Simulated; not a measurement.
## InPt3: stiffness from a series of strains

```yaml
crystal:
  lattice:
    - [3.98800, 0.00000, 0.00000]
    - [0.00000, 3.98800, 0.00000]
    - [0.00000, 0.00000, 3.98800]
  atoms:
    - { symbol: In, position: [0.00000, 0.00000, 0.00000] }
    - { symbol: Pt, position: [0.50000, 0.50000, 0.00000] }
    - { symbol: Pt, position: [0.00000, 0.50000, 0.50000] }
    - { symbol: Pt, position: [0.50000, 0.00000, 0.50000] }
```

Atoms are numbered in the order listed.

The cell is COD entry 9009698, as deposited and not checked against the literature; nothing was relaxed.

Spin polarisation is left out, and whether a magnetic state lies lower isn't shown here.

No spin–orbit coupling, which matters for the heavy atoms here.

Method: DFT, PBEsol, all-electron LAPW, scalar-relativistic.

Numerical set-up: a Γ-centred 10×10×10 k mesh, Fermi–Dirac smearing of 0.05 eV, basis error target 0.5 meV/atom, no spin polarisation.

The strain is applied along the Cartesian axes of the cell as listed (the other components stay zero). Fractional coordinates are held (clamped ions).

σ is the change of stress from the unstrained cell, whose pressure is 0.84 GPa (positive in compression); in σ tension is positive, so slopes are stress–strain coefficients at that pressure. In a metal the k mesh adds noise.

Only quantities that a quadratic follows smoothly over the whole series are listed; rougher ones are left out.

```csv
εzz,σzz (GPa),σxx (GPa)
-0.0200,-6.65,-4.19
0.0000,0.00,0.00
0.0100,3.05,1.84
0.0200,5.88,3.55
```

Task: Fit the series and read off the stiffness at zero strain.

Result: Least-squares fits y = p0 + p1 x + p2 x² to the rows give σzz (GPa): p1 = 313, p2 = -980; σxx (GPa): p1 = 193, p2 = -790. So C11 = 313 GPa and C12 = 193 GPa, which gives B = (C11 + 2 C12)/3 = 233 GPa.

Task: One run, at εzz = -0.0100, is withheld. Predict its row.

Result: The fits give -3.22, -2.02; the run gave -3.24, -2.00.

Timing: 5 timed runs behind this (inputs of 4 atoms) took 2.7 to 3.1 min of wall time each (median 2.8 min), on one thread of Arm Neoverse V2 or Intel Xeon 6975P-C (Granite Rapids). Launch command: `dft run input.yaml --threads 1 --pin off --max-ram 4096MiB --backend cpu --events-out ev --progress --plain --runs-dir out`. The hosts were shared, so the times are rough. The program was a development build.
